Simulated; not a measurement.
The relaxed structure here is a generated cell of HfN: the first start was made by placing the elements on the sites of a structure type, and the end was not matched to a known phase here, so it may be hypothetical. Known forms of HfN include space group No. 225.

The end point of a relaxation of HfN. Calculation: r2SCAN (plane waves to 500 eV, PAW, scalar-relativistic).

```xyz
4
Lattice="-1.4870 1.4870 5.3958 1.4870 -1.4870 5.3958 1.4870 1.4870 -5.3958" Properties=species:S:1:pos:R:3 pbc="T T T"
Hf     0.0000     0.0000     0.0519
Hf     0.0000     1.4870     2.7498
N      0.0000     0.0000     4.4374
N      1.4870     0.0000     1.7395
```

Problem. Determine the symmetry and give the standard cell with its independent sites.

Solution. Space group I4₁md (No. 109); a = b = 2.9740 Å, c = 10.7916 Å, α = β = γ = 90.00°

```json
[
 {"atom": "Hf", "site": "4a", "symmetry": "2mm.", "x": "0.0000", "y": "0.0000", "z": "0.7548"},
 {"atom": "N", "site": "4a", "symmetry": "2mm.", "x": "0.0000", "y": "0.0000", "z": "0.1612"}
]
```

Problem. Give the shortest distances between elements (the closest pairs, up to four, under 3.6 Å).

Solution. Hf–N 2.25 Å; Hf–Hf 2.97 Å; N–N 2.97 Å.

| Quantity | Value |
|---|---|
| Volume per atom | 11.93 Å³ |
| Density | 13.40 g/cm³ |
| Band gap | zero (metallic) |
| Density of states at the Fermi level | about 0.56 states/eV/atom (0.05 eV Fermi–Dirac broadening, 22×22×22 k-mesh) |

No spin polarisation in the result. A trial with spin found a lower state than this one, so it is not the electronic ground state.

The run could not lose the symmetry of its start: the end is stationary, and may be a saddle point rather than a minimum.
